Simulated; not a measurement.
Sr$_{2}$Pb:
```xyz
12
Lattice="8.2437 0.0000 0.0000 0.0000 5.4170 0.0000 0.0000 0.0000 10.0942" Properties=species:S:1:pos:R:3 pbc="T T T"
Sr     6.9115     1.3542     0.7494
Sr     5.4541     4.0627     5.7965
Sr     2.7896     1.3542     4.2978
Sr     1.3322     4.0627     9.3449
Sr     8.0815     1.3542     6.9241
Sr     4.2841     4.0627     1.8770
Sr     3.9596     1.3542     8.2172
Sr     0.1623     4.0627     3.1701
Pb     2.0799     1.3542     1.0546
Pb     2.0420     4.0627     6.1017
Pb     6.2018     1.3542     3.9925
Pb     6.1638     4.0627     9.0396
```

Relaxed with PBEsol. Special points in fractions of this cell's reciprocal vectors: Γ (0.000, 0.000, 0.000); X (0.500, 0.000, 0.000); S (0.500, 0.500, 0.000); Y (0.000, 0.500, 0.000); Z (0.000, 0.000, 0.500); U (0.500, 0.000, 0.500); R (0.500, 0.500, 0.500); T (0.000, 0.500, 0.500).

### Question
List the band energies nearest the Fermi level at these points for plane-wave PAW PBEsol.

### Answer
In eV from the Fermi level; about four levels below and three above (degenerate sets whole), none deeper than 8.9 eV; points with the same levels are listed once.

```
k                    below                          above
-  -----------------------  -----------------------------
Γ  -0.75 -0.41 -0.12 -0.03                 0.06 0.80 1.03
X  -0.76 -0.76 -0.54 -0.54            0.58 0.58 0.97 0.97
S  -0.67 -0.67 -0.67 -0.67            1.03 1.03 1.03 1.03
Y  -0.72 -0.72 -0.63 -0.63            0.42 0.42 0.84 0.84
Z  -0.57 -0.57 -0.33 -0.33  0.58 0.58 1.14 1.14 1.15 1.15
U  -0.65 -0.65 -0.53 -0.53            0.85 0.85 0.90 0.90
R  -0.72 -0.72 -0.72 -0.72            0.64 0.64 0.64 0.64
T  -0.74 -0.74 -0.70 -0.70            0.17 0.17 0.81 0.81
```

Space group Pnma. The workflow started from an entry of the Crystallography Open Database (COD). Whether it is the stable phase at ambient conditions was not checked. The cell was relaxed with PBEsol under the symmetry of its start; whether a distortion lowers the energy is not shown. The Fermi level of a semimetal is unsure by some 0.05 eV on such meshes. Scalar-relativistic: spin–orbit coupling is off unless named, which matters more the heavier the elements.

Potentials: the later of the program's two PAW sets.
